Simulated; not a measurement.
Question: Each is relaxed and computed with DFT-r²SCAN with PAW potentials. Which is the only one with a gap?
A) FeLi2Nb4O12, P1 (Pearson symbol aP19)
B) LiFeP, P4/nmm (Li on 2c, Fe on 2a, P on 2c)
C) LaFe2Si2, I4/mmm (La on 2a, Fe on 4d, Si on 4e)
D) LiC6, Cmmm (C on 4i, C on 4i, C on 4i, Li on 2c)

Answer: A, FeLi2Nb4O12, P1 (Pearson symbol aP19). FeLi2Nb4O12: gap 0.60 eV (indirect); LiFeP: metal; LiC6: metal; LaFe2Si2: metal. Spin orders computed, not proven ground states: FeLi2Nb4O12, P1 (Pearson symbol aP19) ferromagnetic. Typed or built starts, not in the databases checked: FeLi2Nb4O12, P1 (Pearson symbol aP19); LiC6, Cmmm (C on 4i, C on 4i, C on 4i, Li on 2c). Standing as an ambient phase not checked: LiFeP, P4/nmm (Li on 2c, Fe on 2a, P on 2c); LaFe2Si2, I4/mmm (La on 2a, Fe on 4d, Si on 4e). All cells were relaxed under the symmetry of their starts (and spin orders); stability against distortions was not tested throughout. Rows with no word on spin ran without spin polarisation. No Hubbard U is applied. Spin–orbit coupling is left out wherever it is not named.

Potentials: the later of the program's two PAW sets.
